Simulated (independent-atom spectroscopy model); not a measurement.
Model calculation of the specular X-ray reflectivity by Parratt recursion with Névot-Croce roughness and Henke factors; no beam divergence or background; θ is the grazing angle of incidence, not 2θ. Photon energy 8047.8 eV (λ = 1.5406 Å).

Question: A film of Rh lies on SrTiO₃ (density 5.12 g/cm³, roughness 0.89 nm). What thickness, density and surface roughness give this curve?

(θ (°), log₁₀ R): (0.100, -0.02), (0.150, -0.03), (0.200, -0.04), (0.250, -0.05), (0.300, -0.07), (0.350, -0.10), (0.400, -0.17), (0.450, -0.33), (0.500, -0.70), (0.550, -1.40), (0.600, -1.68), (0.650, -1.50), (0.700, -1.54), (0.750, -1.78), (0.800, -2.15), (0.850, -2.49), (0.900, -2.46), (0.950, -2.35), (1.000, -2.36), (1.050, -2.49), (1.100, -2.70), (1.150, -2.94), (1.200, -3.04), (1.250, -3.00), (1.300, -2.97), (1.350, -3.01), (1.400, -3.11), (1.450, -3.26), (1.500, -3.38), (1.550, -3.44), (1.600, -3.45), (1.650, -3.46), (1.700, -3.50), (1.750, -3.57), (1.800, -3.66), (1.850, -3.73), (1.900, -3.78), (1.950, -3.81), (2.000, -3.84), (2.050, -3.88), (2.100, -3.94), (2.150, -3.99), (2.200, -4.04), (2.250, -4.09), (2.300, -4.12), (2.350, -4.16), (2.400, -4.20), (2.450, -4.24), (2.500, -4.28), (2.550, -4.32), (2.600, -4.36), (2.650, -4.40), (2.700, -4.43), (2.750, -4.47), (2.800, -4.50), (2.850, -4.54), (2.900, -4.58), (2.950, -4.61), (3.000, -4.64), (3.050, -4.68)

Answer: The curve was made with thickness 12.1 nm, density 10.67 g/cm³ and roughness 0.13 nm. In a fit the fringe spacing fixes the thickness, the fringe contrast, and the critical angle where the film's is the higher one, the density, and the decay at high angle the roughness.
